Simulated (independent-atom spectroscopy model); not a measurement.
# X-ray reflectivity of ZnSe / Sc / SiO₂

Calculated: specular X-ray reflectivity by Parratt recursion with Névot-Croce roughness and Henke factors; no beam divergence or background; θ is the grazing angle of incidence, not 2θ. Photon energy 6930.3 eV; layers from the top.

```tsv
layer	density (g/cm³)	thickness (nm)	roughness of its top (nm)
ZnSe	4.84	2.47	0.12
Sc	2.78	2.06	0.69
SiO₂	2.2	substrate	0.37
```

```
θ (°)  log₁₀ R
  0.1    -0.02
 0.15    -0.03
  0.2    -0.04
 0.25    -0.14
  0.3    -0.81
 0.35    -1.09
  0.4    -1.29
 0.45    -1.46
  0.5    -1.61
 0.55    -1.74
  0.6    -1.87
 0.65    -1.99
  0.7    -2.11
 0.75    -2.23
  0.8    -2.35
 0.85    -2.46
  0.9    -2.58
 0.95    -2.69
    1    -2.80
 1.05    -2.91
  1.1    -3.02
 1.15    -3.13
  1.2    -3.24
 1.25    -3.33
  1.3    -3.43
 1.35    -3.51
  1.4    -3.59
 1.45    -3.67
  1.5    -3.74
 1.55    -3.80
  1.6    -3.86
 1.65    -3.92
  1.7    -3.97
 1.75    -4.03
  1.8    -4.09
 1.85    -4.15
  1.9    -4.21
 1.95    -4.27
    2    -4.33
 2.05    -4.39
  2.1    -4.45
 2.15    -4.51
  2.2    -4.56
 2.25    -4.60
  2.3    -4.64
 2.35    -4.67
  2.4    -4.70
 2.45    -4.72
  2.5    -4.74
 2.55    -4.76
```

The reflectivity stays below one half from 0.3° on. Away from its ends the grid shows no minima deeper than 0.02 in log₁₀ R, and log₁₀ R is -4.8 at 2.55°.
